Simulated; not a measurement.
An input:

Input:
```yaml
crystal:
  lattice:
    - [0.0, 3.5046269886, 3.5046269886]
    - [3.5046269886, 0.0, 3.5046269886]
    - [3.5046269886, 3.5046269886, 0.0]
  atoms:
    - { symbol: Rb, position: [0.0, 0.0, 0.0] }
    - { symbol: Br, position: [0.5, 0.5, 0.5] }
kpoints:
  mp_grid: { grid: [7, 7, 7] }
basis: { xc_grid: 2 }
hamiltonian:
  xc: pbe
  pseudopotentials: { kind: paw }
scf:
  occupations: { method: gaussian, width: 0.01 }
relax:
  f_tol: 0.01
  max_steps: 60
  cell: { stress_tol: 0.004 }
output: { eigenvalues: true }
```

Question: How many symmetry operations and irreducible k-points will the run report?

Answer: 48 operations, 20 of 343 k-points.

Question: With a cutoff of 420 eV, how many plane waves at Γ?

Answer: 1687.

It took roughly 8 core-seconds on shared server cores.

Space group Fm-3m (rock salt). The PBE relaxation kept the symmetry of its start.

Potentials: the later of the program's two PAW sets.

The program is a plane-wave DFT code.
